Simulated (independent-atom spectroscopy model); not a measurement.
## X-ray reflectivity of GaN / SrTiO₃

Model calculation of the specular X-ray reflectivity by Parratt recursion with Névot-Croce roughness and Henke factors; no beam divergence or background; θ is the grazing angle of incidence, not 2θ. Photon energy 8047.8 eV; layers from the top.

```
 layer  density (g/cm³)  thickness (nm)  roughness of its top (nm)
   GaN             6.07            2.65                       0.23
SrTiO₃             5.12       substrate                       0.64
```

(θ (°), log₁₀ R): (0.100, -0.01), (0.150, -0.01), (0.200, -0.02), (0.250, -0.04), (0.300, -0.10), (0.350, -0.76), (0.400, -1.16), (0.450, -1.44), (0.500, -1.66), (0.550, -1.85), (0.600, -2.02), (0.650, -2.18), (0.700, -2.32), (0.750, -2.45), (0.800, -2.58), (0.850, -2.70), (0.900, -2.81), (0.950, -2.92), (1.000, -3.03), (1.050, -3.14), (1.100, -3.24), (1.150, -3.34), (1.200, -3.44), (1.250, -3.53), (1.300, -3.62), (1.350, -3.70), (1.400, -3.78), (1.450, -3.86), (1.500, -3.93), (1.550, -4.00), (1.600, -4.06), (1.650, -4.12), (1.700, -4.18), (1.750, -4.24), (1.800, -4.29), (1.850, -4.34), (1.900, -4.39), (1.950, -4.44), (2.000, -4.49), (2.050, -4.53)

The reflectivity stays below one half from 0.35° on. Away from its ends the grid shows no minima deeper than 0.02 in log₁₀ R, and log₁₀ R is -4.5 at 2.05°.
